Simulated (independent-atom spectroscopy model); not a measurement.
# Y₅CuPb₃: ion backscattering

Material: Y₅CuPb₃, density 7.978 g/cm³ (from a DFT-relaxed cell). Calculated for a thin film: kinematic factor at the mean atomic weight, Rutherford cross section in the laboratory frame with L'Ecuyer screening, area = atoms × cross section. Energy loss, isotope splitting and nuclear resonances are left out, resolution is ideal, and atoms about as light as the ion give no peak.

Conditions: 2 MeV ⁴He ions, scattering angle 160°.

```
energy (keV)  assignment  relative intensity  kinematic factor  cross section (b/sr)
        1566          Cu                 4.2            0.7830                  1.14
        1679           Y                38.0            0.8396                  2.07
        1856          Pb               100.0            0.9278                  9.09
```

Task: How do the shares of the listed intensity compare with the atomic fractions?

Result: Pb: 70.3 % of the intensity, 33.3 % of the atoms; Y: 26.7 % of the intensity, 55.6 % of the atoms; Cu: 3.0 % of the intensity, 11.1 % of the atoms. The Rutherford cross section grows roughly as Z².
